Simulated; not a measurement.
A run. Input:

Input:
```yaml
crystal:
  lattice:
    - [5.5347000949, 0.0, 0.0]
    - [0.0, 6.2805008729, 0.0]
    - [0.0, 0.0, 5.1426083706]
  atoms:
    - { symbol: Sn, position: [0.6033253841, 0.8776802304, 0.9967390421] }
    - { symbol: Sn, position: [0.3966746159, 0.1223197696, 0.4967390421] }
    - { symbol: Sn, position: [0.8966746159, 0.3776802304, 0.4967390421] }
    - { symbol: Sn, position: [0.1033253841, 0.6223197696, 0.9967390421] }
    - { symbol: Be, position: [0.0749348324, 0.1244878813, 0.9994637759] }
    - { symbol: Be, position: [0.9250651676, 0.8755121187, 0.4994637759] }
    - { symbol: Be, position: [0.4250651676, 0.6244878813, 0.4994637759] }
    - { symbol: Be, position: [0.5749348324, 0.3755121187, 0.9994637759] }
    - { symbol: N, position: [0.6042905004, 0.8513474687, 0.4048099006] }
    - { symbol: N, position: [0.3957094996, 0.1486525313, 0.9048099006] }
    - { symbol: N, position: [0.8957094996, 0.3513474687, 0.9048099006] }
    - { symbol: N, position: [0.1042905004, 0.6486525313, 0.4048099006] }
    - { symbol: N, position: [0.5520380338, 0.3998989989, 0.3450072814] }
    - { symbol: N, position: [0.4479619662, 0.6001010011, 0.8450072814] }
    - { symbol: N, position: [0.9479619662, 0.8998989989, 0.8450072814] }
    - { symbol: N, position: [0.0520380338, 0.1001010011, 0.3450072814] }
kpoints:
  mp_grid: { grid: [5, 5, 6] }
basis: { xc_grid: 2 }
hamiltonian:
  xc: pbe
  pseudopotentials: { paw: { folder: ./paw }, kind: paw }
scf:
  occupations: { method: gaussian, width: 0.01 }
relax:
  f_tol: 0.01
  max_steps: 60
  cell: { stress_tol: 0.03 }
output: { eigenvalues: true }
```

Output (shortened):

```
Pseudopotential: Sn, paw, valence charge 14
Pseudopotential: Be, paw, valence charge 2
Pseudopotential: N, paw, valence charge 5
Functional definition: PBE
Crystal: 16 atoms, lattice volume = 178.761 Å³
Basis set: ecut = 420 eV, 3519 PW (Γ), exchange–correlation on 80×90×72 points (8 copies of the dense FFT grid, shifted against one another)
Bands: 68, of which v1, the nominal top of the filled ones, is band 52 counted from 1 (51 counted from 0)
Symmetry: 4 space group operations
Space group: Pna21 (ITA 33), of the structure as read, at distance tolerance 5.6e-5 Å
k-points: 36 of 150 (time reversal used)
SCF iter   1: F=—  HF=-27550.983393 eV  |F-HF|=—  |Δ(HF+E_count)|=         —  Δρ=9.65e-2  dr2=2.12e1  ethr=3.10e-3  ⟨swp⟩=6.2  Hψ=10311  notcnv=0  defer=147
preconditioner: auto → Resta (q_TF=auto, 2.493 Å⁻¹)
SCF iter   2: F=—  HF=-27546.200561 eV  |F-HF|=—  |Δ(HF+E_count)|=    4.78e0  Δρ=4.40e-2  dr2=4.49e0  ethr=3.10e-3  ⟨swp⟩=2.1  Hψ=4159  notcnv=0  defer=349
SCF iter   3: F=—  HF=-27545.092810 eV  |F-HF|=—  |Δ(HF+E_count)|=    1.11e0  Δρ=8.69e-3  dr2=1.36e-1  ethr=3.10e-3  ⟨swp⟩=2.1  Hψ=3260  notcnv=0  defer=349
SCF iter   4: F=—  HF=-27545.096402 eV  |F-HF|=—  |Δ(HF+E_count)|=   3.59e-3  Δρ=1.58e-3  dr2=4.05e-3  ethr=1.31e-4  ⟨swp⟩=3.3  Hψ=4211  notcnv=0  defer=359
SCF iter   5: F=—  HF=-27545.099640 eV  |F-HF|=—  |Δ(HF+E_count)|=   3.24e-3  Δρ=2.98e-4  dr2=1.48e-4  ethr=3.89e-6  ⟨swp⟩=2.1  Hψ=3473  notcnv=0  defer=359
SCF iter   6: F=—  HF=-27545.099740 eV  |F-HF|=—  |Δ(HF+E_count)|=   1.01e-4  Δρ=8.51e-5  dr2=7.40e-6  ethr=1.43e-7  ⟨swp⟩=2.0  Hψ=3961  notcnv=0  defer=359
SCF iter   7: F=—  HF=-27545.099736 eV  |F-HF|=—  |Δ(HF+E_count)|=   4.25e-6  Δρ=2.05e-5  dr2=6.49e-7  ethr=7.11e-9  ⟨swp⟩=2.0  Hψ=3949  notcnv=0  defer=359
SCF iter   8: F=-27545.099737 eV  HF=-27545.099737 eV  |F-HF|=2.74e-8  |Δ(HF+E_count)|=   5.96e-7  Δρ=4.34e-6  dr2=2.46e-8  ethr=9.62e-11  ⟨swp⟩=14.9  Hψ=14985  notcnv=0
SCF 1 converged in 8 iterations: F = -27545.099737 eV  dr2 = 2.46e-8
relax step   1: F+E_penalty+E_count = -27545.09973676 eV  Δ(F+E_penalty+E_count) = +0.000e0 eV  max|allowed force component| = 1.398e-3 eV/Å  Δτ_max = 0.0000 Å  P = +0.000 GPa  Ω = 178.761 Å³  (8 SCF iters, dr2 threshold 1.00e-7 eV, accepted)
Crystal: 16 atoms, lattice volume = 178.761 Å³
iter 1 solved again at ethr=2.96e-7 eV; its pass at ethr=3.10e-3 eV (dr2=3.08e-4 eV) is discarded
SCF iter   1: F=—  HF=-27545.099751 eV  |F-HF|=—  |Δ(HF+E_count)|=         —  Δρ=6.33e-6  dr2=4.30e-8  ethr=2.96e-7  ⟨swp⟩=6.3  Hψ=18123  notcnv=0
preconditioner: auto → Resta (q_TF=auto, 2.493 Å⁻¹)
SCF iter   2: F=—  HF=-27545.099737 eV  |F-HF|=—  |Δ(HF+E_count)|=   1.38e-5  Δρ=3.88e-6  dr2=1.77e-8  ethr=4.13e-11  ⟨swp⟩=3.6  Hψ=6250  notcnv=0
SCF iter   3: F=—  HF=-27545.099737 eV  |F-HF|=—  |Δ(HF+E_count)|=   9.80e-9  Δρ=2.49e-6  dr2=7.89e-9  ethr=1.70e-11  ⟨swp⟩=1.0  Hψ=2438  notcnv=0
SCF iter   4: F=—  HF=-27545.099737 eV  |F-HF|=—  |Δ(HF+E_count)|=   8.60e-9  Δρ=4.43e-7  dr2=1.61e-10  ethr=7.59e-12  ⟨swp⟩=2.0  Hψ=3572  notcnv=0
iter 5 did not close the SCF: its close was put off for the readings that it lacked (scf_convergence_deferred on its scf_iter line)
SCF iter   5: F=-27545.099737 eV  HF=-27545.099737 eV  |F-HF|=1.46e-11  |Δ(HF+E_count)|=  6.91e-11  Δρ=2.48e-7  dr2=5.44e-11  ethr=1.00e-12  ⟨swp⟩=1.0  Hψ=2438  notcnv=0
iter 6 did not close the SCF: its close was put off for the readings that it lacked (scf_convergence_deferred on its scf_iter line)
SCF iter   6: F=-27545.099737 eV  HF=-27545.099737 eV  |F-HF|=3.64e-12  |Δ(HF+E_count)|=  1.82e-11  Δρ=9.40e-8  dr2=8.16e-12  ethr=1.00e-12  ⟨swp⟩=1.0  Hψ=2438  notcnv=0
iter 7 did not close the SCF: its close was put off for the readings that it lacked (scf_convergence_deferred on its scf_iter line)
SCF iter   7: F=-27545.099737 eV  HF=-27545.099737 eV  |F-HF|=3.64e-12  |Δ(HF+E_count)|=  1.09e-11  Δρ=4.41e-8  dr2=1.77e-12  ethr=1.00e-12  ⟨swp⟩=1.0  Hψ=2438  notcnv=0
iter 8 did not close the SCF: its close was put off for the readings that it lacked (scf_convergence_deferred on its scf_iter line)
SCF iter   8: F=-27545.099737 eV  HF=-27545.099737 eV  |F-HF|=3.64e-12  |Δ(HF+E_count)|=  3.64e-12  Δρ=1.54e-8  dr2=2.20e-13  ethr=1.00e-12  ⟨swp⟩=1.0  Hψ=2438  notcnv=0
SCF iter   9: F=-27545.099737 eV  HF=-27545.099737 eV  |F-HF|=0.00e0  |Δ(HF+E_count)|=    0.00e0  Δρ=6.46e-9  dr2=3.78e-14  ethr=1.00e-12  ⟨swp⟩=1.2  Hψ=5137  notcnv=0
SCF 2 converged in 9 iterations: F = -27545.099737 eV  dr2 = 3.78e-14
relax step   2: F+E_penalty+E_count = -27545.09973676 eV  Δ(F+E_penalty+E_count) = -5.344e-9 eV  max|allowed force component| = 1.389e-3 eV/Å  Δτ_max = 0.0000 Å  P = +0.000 GPa  Ω = 178.761 Å³  stress off target by 7.73e-3 GPa  SCF on the basis re-selected at …
basis re-selected at this cell: Δ(F+E_penalty+E_count) = -5.344e-9 eV, ΔP =  0.000 GPa vs the last step
the relaxation is at rest under the 4 symmetry operations that the run kept from its start: a minimum is not shown …
SCF converged after 9 iterations
Stability not checked: this state was not tested for a lower state beside it, because too few of the mixer's solves of this state at the end of the SCF gave a …
Free energy (F): -27545.099737 eV
Harris-Foulkes:  -27545.099737 eV  (|F-HF|=0.00e0)
Internal energy: -27545.099737 eV  (E = F + TS)
E sigma→0 (E₀):  -27545.099737 eV
Fermi energy:    10.473328 eV
--- Per-component energies (eV) ---
  E_band       = -178.048430
  E_kinetic    = 1781.599485
  E_local      = -5488.612027  (includes V_loc(G=0)·N_el)
  E_nonlocal   = 878.183573
  E_hartree    = 2564.096254
  E_xc         = -1057.457312
  E_vxc        = -1003.251129  (∫ρ·V_xc dr)
  E_paw        = -18746.180488  (= ΣΔE_a)
  E_vpaw       = -1474.169017  (= ΣTr[D̂ρ^β])
  E_aug_tail   = 0.008178  (compensation charges beyond the density's cutoff)
  E_ewald      = -7476.737399
  E_smearing   =  0.000000  (= −TS)
  E_closure    = 0.000000  (closes the sum)
  Σ components = -27545.099737   (vs F -27545.099737, Δ=0.00e0)
  [band-id]    e_kinetic+e_local+e_nonlocal+2·e_hartree+e_vxc+e_vpaw+e_augmentation_tail = -178.048428   (vs E_band -178.048430, Δ=1.49e-6)
--- Forces (eV/Å), atoms counted from 1 ---
  atom   1  Sn    -0.00023093     0.00035423    -0.00014240
  atom   2  Sn     0.00023093    -0.00035423    -0.00014240
  atom   3  Sn     0.00023093     0.00035423    -0.00014240
  atom   4  Sn    -0.00023093    -0.00035423    -0.00014240
  atom   5  Be     0.00034929    -0.00024859     0.00006066
  atom   6  Be    -0.00034929     0.00024859     0.00006066
  atom   7  Be    -0.00034929    -0.00024859     0.00006066
  atom   8  Be     0.00034929     0.00024859     0.00006066
  atom   9  N      0.00031892    -0.00051334     0.00001698
  atom  10  N     -0.00031892     0.00051334     0.00001698
  atom  11  N     -0.00031892    -0.00051334     0.00001698
  atom  12  N      0.00031892     0.00051334     0.00001698
  atom  13  N      0.00024956     0.00138863     0.00005574
  atom  14  N     -0.00024956    -0.00138863     0.00005574
  atom  15  N     -0.00024956     0.00138863     0.00005574
  atom  16  N      0.00024956    -0.00138863     0.00005574
  max |Σ_I F_I| component: 3.61e-5 eV/Å
--- Stress (GPa, compression-positive) ---
        0.002748       0.000000       0.000000
        0.000000      -0.007733       0.000000
        0.000000       0.000000       0.005589
  P = ⅓ Tr σ = 0.0002 GPa (0.002 kbar)
--- Band table (eV; the first three rows and the last of 36) ---
  k-point 0: bands = ["-11.1178", "-11.1141", "-11.1096", "-11.1043", "-11.0870", "-11.0208", "-11.0193", "-10.9385", "-10.9000", "-10.8967", "-10.8752", "-10.8537", "-10.8438", "-10.8438", "-10.8256", "-10.8105", "-10.8102", "-10.7841", "-10.7533", …
  k-point 1: bands = ["-11.1167", "-11.1093", "-11.1076", "-11.1038", "-11.0864", "-11.0213", "-11.0054", "-10.9359", "-10.8989", "-10.8981", "-10.8838", "-10.8540", "-10.8529", "-10.8380", "-10.8256", "-10.8086", "-10.8081", "-10.7846", "-10.7557", …
  k-point 2: bands = ["-11.1125", "-11.1080", "-11.1038", "-11.1022", "-11.0724", "-11.0270", "-10.9714", "-10.9306", "-10.9053", "-10.9052", "-10.8958", "-10.8770", "-10.8470", "-10.8335", "-10.8136", "-10.8036", "-10.8033", "-10.7849", "-10.7666", …
  k-point 35: bands = ["-11.1382", "-11.1382", "-11.1128", "-11.1128", "-10.9995", "-10.9995", "-10.9778", "-10.9778", "-10.8995", "-10.8995", "-10.8739", "-10.8739", "-10.8393", "-10.8393", "-10.8327", "-10.8327", "-10.7720", "-10.7720", "-10.7595", …
--- Relaxed structure (1 steps of the walk, 1 accepted, 1 SCFs on fresh bases) ---
  F+E_penalty+E_count = -27545.09973676 eV   max|allowed force component| = 1.389e-3 eV/Å   (the final SCF, on the basis selected at the relaxed cell)
  cell:  # Å, volume = 178.7606 Å³
    - [5.5347000949, 0.0, 0.0]
    - [0.0, 6.2805008729, 0.0]
    - [0.0, 0.0, 5.1426083706]
  atoms:
    - { symbol: Sn, position: [0.6033253841, 0.8776802304000001, 0.9967390421] }
    - { symbol: Sn, position: [0.3966746159000001, 0.1223197696, 0.4967390421] }
    - { symbol: Sn, position: [0.8966746159000001, 0.37768023040000004, 0.4967390421] }
    - { symbol: Sn, position: [0.1033253841, 0.6223197696, 0.9967390421] }
    - { symbol: Be, position: [0.0749348324, 0.12448788130000002, 0.9994637759000001] }
    - { symbol: Be, position: [0.9250651676, 0.8755121187000001, 0.4994637759] }
    - { symbol: Be, position: [0.4250651676, 0.6244878813, 0.4994637759] }
    - { symbol: Be, position: [0.5749348324, 0.37551211870000006, 0.9994637759000001] }
    - { symbol: N, position: [0.6042905004, 0.8513474687000001, 0.4048099006] }
    - { symbol: N, position: [0.39570949960000007, 0.14865253130000003, 0.9048099006000001] }
    - { symbol: N, position: [0.8957094996, 0.3513474687, 0.9048099006000001] }
    - { symbol: N, position: [0.1042905004, 0.6486525313, 0.4048099006] }
    - { symbol: N, position: [0.5520380338, 0.3998989989000001, 0.3450072814] }
    - { symbol: N, position: [0.4479619662, 0.6001010011, 0.8450072814] }
    - { symbol: N, position: [0.9479619662000001, 0.8998989989, 0.8450072814] }
    - { symbol: N, position: [0.0520380338, 0.10010100110000002, 0.3450072814] }
```

Cost: about 2.4 core-minutes (a rough figure) on shared cores.

Space group Pna2_1. The start of the workflow was typed in or built on a structure type; neither database checked (COD, Materials Project) lists it. Its standing as an ambient phase is unchecked. The PBE relaxation kept the symmetry of its start; whether a distortion lowers the energy is not shown. Spin–orbit coupling is left out wherever it is not named.

Potentials: the earlier of the program's two PAW sets.

The program is a plane-wave DFT code.
